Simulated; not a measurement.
Data:

ScF3 (ReO3 type, Pm-3m), a = b = c = 4.020 Å, α = β = γ = 90.00°.

This is the PBEsol-relaxed structure.

Q: All from DFT-PBEsol with PAW potentials, unless another level is named. Give the Born charges (a third of the trace).

A: Sc +3.98, F -1.33 e.

Q: Give the electronic dielectric constant ε∞ (DFPT).

A: 2.25.

The workflow started from an entry of the Crystallography Open Database (COD, 300 K), which files this formula under 4 space groups. Its standing as an ambient phase is unchecked. The cell was relaxed with PBEsol under the symmetry of its start; whether a distortion lowers the energy is not shown. The run is not spin-polarised.

Potentials: the later of the program's two PAW sets.
